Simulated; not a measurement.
Property card for HfBrN

HfBrN:
```yaml
crystal:
  lattice:
    - [3.56214, 0.00000, 0.00000]
    - [0.00000, 4.10158, 0.00000]
    - [0.00000, 0.00000, 8.78087]
  atoms:
    - { symbol: Hf, position: [0.50000, 0.00000, 0.09815] }
    - { symbol: Hf, position: [0.00000, 0.50000, 0.90185] }
    - { symbol: Br, position: [0.50000, 0.50000, 0.66566] }
    - { symbol: Br, position: [0.00000, 0.00000, 0.33434] }
    - { symbol: N, position: [0.50000, 0.50000, 0.03450] }
    - { symbol: N, position: [0.00000, 0.00000, 0.96550] }
```

Space group Pmmn (No. 59); conventional cell a = 3.562 Å, b = 4.102 Å, c = 8.781 Å, α = β = γ = 90.00°.

Method: r²SCAN+D4 (plane waves, PAW). The cell and atoms are relaxed at this level. Other levels are named where they apply.

Cell and energy:

```
Quantity                                                       Value
-----------------------------------------------------  -------------
Volume per atom                                             21.38 Å³
Density                                                   7.05 g/cm³
Formation energy from the elements (no fitted shifts)  -1.92 eV/atom
```

Electronic structure:

```
Property                                                                                                                                                                Value
--------------------------------------------  -------------------------------------------------------------------------------------------------------------------------------
Band gap                                                                                                                                2.52 eV (smallest direct gap 2.52 eV)
Valence-band maximum                                                                                                                                                     at Γ
Conduction-band minimum                       on the Γ–Z line, 2 % of the way from Γ (k = 0.000, 0.000, -0.010 in fractions of the reciprocal vectors) (2 equivalent valleys)
Hole effective mass                                                                                                                      0.34, 0.52, 13 mₑ (principal values)
Hole effective mass with spin–orbit coupling                                                                                             0.34, 0.52, 13 mₑ (principal values)
HSE06 gap on the r²SCAN+D4 cell                                                                                                                                       3.23 eV
Gap with spin–orbit coupling                                                                                                                                          2.54 eV
```

Mechanics:

```
Quantity                                                                                                                                      Result
--------------------------------------------  ------------------------------------------------------------------------------------------------------
Elastic constants (relaxed ions, GPa)         C11 = 179, C22 = 172, C33 = 23.9, C12 = 51.4, C13 = 8.9, C23 = 10.4, C44 = 9.2, C55 = 10.8, C66 = 85.9
Mechanical stability                                                                                          stable (all eigenvalues of C positive)
Hill bulk and shear moduli                                                                                                         39.8 and 29.2 GPa
Young's modulus                                                                                                                             70.4 GPa
Poisson's ratio                                                                                                                                 0.21
Debye temperature from the elastic constants                                                                                                   241 K
```

Dielectric response:

```
Property                                                                           Result
--------------------------------------------------------  -------------------------------
Electronic dielectric constant ε∞ (DFPT)                  5.83 (xx), 5.16 (yy), 3.76 (zz)
Static dielectric constant ε0 (ions relaxed, cell fixed)  23.6 (xx), 14.3 (yy), 4.60 (zz)
Born charges (a third of the trace)                         Hf +4.71, Br -1.06, N -3.65 e
```

Phonons:

```
Item                                                                 Value
--------------------------------------------------  ----------------------
Highest zone-centre frequency (without LO–TO term)               20.61 THz
Zone-centre stability                               no imaginary mode at Γ
```

Charges:

```
Quantity                              Result
-------------  -----------------------------
Bader charges  Hf +2.42, Br -0.66, N -1.76 e
```

The first step of the workflow began from a Materials Project structure, measured or hypothetical; the Crystallography Open Database files this formula in space group No. 59, but the cells were not matched. Whether it is the stable phase at ambient conditions was not checked. The r²SCAN+D4 relaxation kept the symmetry of its start. The run is not spin-polarised. The references are the lowest solids computed at this level, not always the standard phases (solids in place of the gases). Scalar-relativistic: spin–orbit coupling is off unless named, which matters more the heavier the elements.

Potentials: the later of the program's two PAW sets.
